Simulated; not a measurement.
GeO$_{2}$ (rutile, space group No. 136) under volume change, LDA (plane waves, PAW), shape and atoms relaxed at each volume.

| V (Å³/atom) | E − E(relaxed) (meV/atom) | P (GPa) | gap on the k-mesh (eV) |
|---|---|---|---|
| 8.332 | 69.4 | 29.74 | 3.25 |
| 8.607 | 28.8 | 17.98 | 2.76 |
| 8.881 | 6.7 | 8.13 | 2.31 |
| 9.156 | 0.0 | 0.00 | 1.91 |
| 9.431 | (withheld) | (withheld) | (withheld) |
| 9.705 | 22.0 | -11.95 | 1.27 |
| 9.980 | (withheld) | (withheld) | (withheld) |

Question: Complete the blanks.

Answer: 
- 9.980, E − E(relaxed) (meV/atom): 46.1
- 9.980, P (GPa): -16.04
- 9.980, gap on the k-mesh (eV): 1.04
- 9.431, E − E(relaxed) (meV/atom): 5.8
- 9.431, P (GPa): -6.65
- 9.431, gap on the k-mesh (eV): 1.56

Question: What does a third-order Birch–Murnaghan fit give for V₀, B₀ and B′?

Answer: V₀ = 9.16 Å³/atom, B₀ = 241 GPa, B′ = 5.8.

Question: How does the gap respond to pressure near equilibrium?

Answer: dE_g/d ln V ≈ -12.2 eV, so dE_g/dP = −(dE_g/d ln V)/B₀ ≈ 50 meV/GPa (for the gap sampled on this mesh).

Space group P4_2/mnm (rutile). The LDA relaxation kept the symmetry of its start; phonons on a q-mesh show no instability. Scalar-relativistic: spin–orbit coupling is off unless named, which matters more the heavier the elements.

Potentials: the later of the program's two PAW sets.
